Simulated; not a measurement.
Here is the system:

SnMo2N:
```yaml
crystal:
  lattice:
    - [3.21783, 0.00000, 0.00000]
    - [-1.60891, 2.78672, 0.00000]
    - [0.00000, 0.00000, 12.92241]
  atoms:
    - { symbol: Sn, position: [0.33333, 0.66667, 0.75000] }
    - { symbol: Sn, position: [0.66667, 0.33333, 0.25000] }
    - { symbol: Mo, position: [0.33333, 0.66667, 0.07650] }
    - { symbol: Mo, position: [0.66667, 0.33333, 0.57650] }
    - { symbol: Mo, position: [0.66667, 0.33333, 0.92350] }
    - { symbol: Mo, position: [0.33333, 0.66667, 0.42350] }
    - { symbol: N, position: [0.00000, 0.00000, 0.00000] }
    - { symbol: N, position: [0.00000, 0.00000, 0.50000] }
```

This is the PBEsol-relaxed structure. Cartesian axes are those of the cell as given.

All from plane-wave PAW PBEsol, unless another level is named. Give the bulk modulus (Birch–Murnaghan fit).

1890 kbar.

And the elastic constants (relaxed ions, GPa)?

C11 = 230, C12 = 205, C13 = 138, C33 = 321, C44 = 52.7.

Space group P6_3/mmc. The start of the workflow was typed in or built on a structure type; neither database checked (COD, Materials Project) lists it. Its standing as an ambient phase is unchecked. Symmetry was held in the PBEsol relaxation; whether a distortion lowers the energy is not shown. The workflow began spin-polarised and lost its moments. As this level gives no gap, shear constants depend on the k-mesh and smearing (Fermi–Dirac, 0.1 eV here). Spin–orbit coupling is left out wherever it is not named.

Potentials: the earlier of the program's two PAW sets. The files were generated under PBE; for other functionals the program regenerates the frozen cores, and for LDA and PBEsol the local potential too.
